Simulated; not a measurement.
Task: Band gap from PBE minus that from PBEsol (eV), each on its own relaxed cell (plane waves, PAW; no spin–orbit coupling, no Hubbard U), over 15 phases of the class «oxides of main-group metals» (the metalloid silicon counted in): what sign and size do you expect?

Result: Mean -0.07 eV, median -0.14 eV, mean absolute 0.16 eV; eight in ten lie between -0.27 and 0.12 eV, and 40 % are above zero.

Some cases that may be named, with their rank among the 15 from the lowest: SiO2, rutile -0.31 eV (rank 1); MgO, rock salt -0.16 eV (rank 4); In2O3, bixbyite -0.10 eV (rank 9).

The phases are those computed here (of each formula those with measured values and the lowest at some level), not a balanced benchmark, and neither functional is the truth. Pairs that end in unlike spin orders or unlike minima (c/a over 6 % apart, 30 % for weakly bound crystals), magnets with 4f shells, solids of gases and phases set aside for tests are left out.

Not the usual ambient phase: SiO2, rutile. All cells were relaxed under the symmetry of their starts (and spin orders); stability against distortions was not tested throughout. Scalar-relativistic: spin–orbit coupling is off unless named, which matters more the heavier the elements.

Potentials: the later of the program's two PAW sets.

The program is a plane-wave DFT code.
